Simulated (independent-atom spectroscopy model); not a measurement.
## Sm₄S₃N₂: ion backscattering

Material: Sm₄S₃N₂, density 5.985 g/cm³ (from a cell in the Crystallography Open Database). Simulated ion backscattering from a thin film (Rutherford cross sections with L'Ecuyer screening, mean atomic weights, no energy loss or resonances); ideal resolution, and atoms about as light as the ion give no peak.

Conditions: 2 MeV ⁷Li ions, scattering angle 160°.

| energy (keV) | assignment | relative intensity | kinematic factor | cross section (b/sr) |
| --- | --- | --- | --- | --- |
| 235 | N | 0.38 | 0.1175 | 0.0877 |
| 844 | S | 4.6 | 0.4218 | 0.721 |
| 1669 | Sm | 100.0 | 0.8343 | 11.6 |
